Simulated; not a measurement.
BP in space group Pnma (No. 62; B on 4c, P on 4c) at seven volumes, DFT-PBE+D3(BJ) with PAW potentials, shape and atoms relaxed at each. One row is withheld.

```json
[
 {"V (Å³/atom)": "12.167", "P (GPa)": "13.33", "gap on the k-mesh (eV)": "0.73"},
 {"V (Å³/atom)": "12.568", "P (GPa)": "8.87", "gap on the k-mesh (eV)": "0.70"},
 {"V (Å³/atom)": "12.969", "P (GPa)": "4.20", "gap on the k-mesh (eV)": "0.70"},
 {"V (Å³/atom)": "13.370", "P (GPa)": "-0.01", "gap on the k-mesh (eV)": "0.71"},
 {"V (Å³/atom)": "13.771", "P (GPa)": "-3.71", "gap on the k-mesh (eV)": "0.72"},
 {"V (Å³/atom)": "14.172", "P (GPa)": "-6.93", "gap on the k-mesh (eV)": "0.74"},
 {"V (Å³/atom)": "14.573", "P (GPa)": "?", "gap on the k-mesh (eV)": "?"}
]
```

Question: Fit the shown pressures and predict the withheld one.

Answer: P = (3/2)B₀(x^(7/2) − x^(5/2))[1 + (3/4)(B′ − 4)(x − 1)] with x = (V₀/V)^(2/3). Least squares on the six rows gives V₀ = 13.382 Å³/atom, B₀ = 130 GPa, B′ = 1.91. At V = 14.573, x = 0.9447 and P = -10.16 GPa. The run itself gave -9.73 GPa.

Question: Do the same for the gap.

Answer: A parabola in y = ln(V/V₀) gives E_g = 0.71 + (0.3)y + (6)y² eV; at y = 0.0853 that is 0.77 eV. The run gave 0.76 eV.

The start of the workflow was typed in or built on a structure type; neither database checked (COD, Materials Project) lists it. It is not the phase usual at ambient conditions (space group No. 216). Symmetry was held in the PBE+D3(BJ) relaxation; whether a distortion lowers the energy is not shown. The volume moved by 24 % from the start of the relaxation.

Potentials: the later of the program's two PAW sets.
